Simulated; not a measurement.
Formation energies at 0 K from PBE in a plane-wave PAW code, against the elements in the same set-up, with no fitted corrections:

```tsv
phase	ΔH_f (eV/atom)
SiRu2, P4/nmm (Ru on 2a, Ru on 2c, Si on 2c)	-0.227
Si2Ru, Cmce (Si on 16g, Si on 16g, Ru on 8d, Ru on 8f)	-0.533
SiRu, CsCl type	-0.628
Si3Ru2, Pbcn (Pearson symbol oP40)	-0.621
```

Is SiRu3, Fm-3m (Si on 4a, Ru on 4b, Ru on 8c) stable against these phases and the elements? Estimate its formation energy too.

Its ΔH_f is 0.053 eV/atom. The lowest competing mixture is 0.50 SiRu + 0.50 Ru (fractions of atoms) at -0.314 eV/atom, so it lies 368 meV/atom above it and would decompose. The full set behind this holds at least three quarters of the ordered compounds of these elements in the selection from the Crystallography Open Database that was checked; others could change the result.

Constructed cells (a structure type filled with these elements, in neither database checked): SiRu3, Fm-3m (Si on 4a, Ru on 4b, Ru on 8c); SiRu2, P4/nmm (Ru on 2a, Ru on 2c, Si on 2c). Standing as an ambient phase not checked: Si2Ru, Cmce (Si on 16g, Si on 16g, Ru on 8d, Ru on 8f); SiRu, CsCl type; Si3Ru2, Pbcn (Pearson symbol oP40). All cells were relaxed under the symmetry of their starts (and spin orders); stability against distortions was not tested throughout. Rows with no word on spin ran without spin polarisation. Scalar-relativistic: spin–orbit coupling is off unless named, which matters more the heavier the elements.

Potentials: the later of the program's two PAW sets.

Formation energies count from the lowest solids of the elements computed at the same level, not from gases.
